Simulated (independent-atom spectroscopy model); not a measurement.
HfNi₃: photoelectron survey

Material: HfNi₃, density 11.77 g/cm³ (from a DFT-relaxed cell). Simulated without chemical shifts from Dirac-Slater cross sections, dipole angular factors and TPP-2M paths; analyser transmission is flat. The TPP-2M gap parameter is set to 0, which shortens the paths if the solid is an insulator. Listed are full shells bound by more than 14 eV, with kinetic energy above 150 eV and area above 1 % of the strongest (a doublet is listed only if both partners pass the cuts on binding and kinetic energy, and then whole if its stronger partner passes 1 %); Auger lines and the 2s levels of N, O and F are left out, and shallow levels are bands in real solids.

Conditions: photon energy 1486.7 eV, 90° between source and analyser.

```tsv
binding energy (eV)	assignment	relative intensity
14.2	Hf 4f7/2	16.7
15.9	Hf 4f5/2	13.2
29.9	Hf 5p3/2	3.1
38.0	Hf 5p1/2	1.5
64.2	Hf 5s	1.6
66.2	Ni 3p3/2	18.6
68.0	Ni 3p1/2	9.6
110.8	Ni 3s	12.2
211.5	Hf 4d5/2	33.5
220.0	Hf 4d3/2	22.9
380.7	Hf 4p3/2	17.6
438.2	Hf 4p1/2	7.1
538.0	Hf 4s	6.1
852.7	Ni 2p3/2	100.0
870.0	Ni 2p1/2	50.6
1008.6	Ni 2s	33.5
```
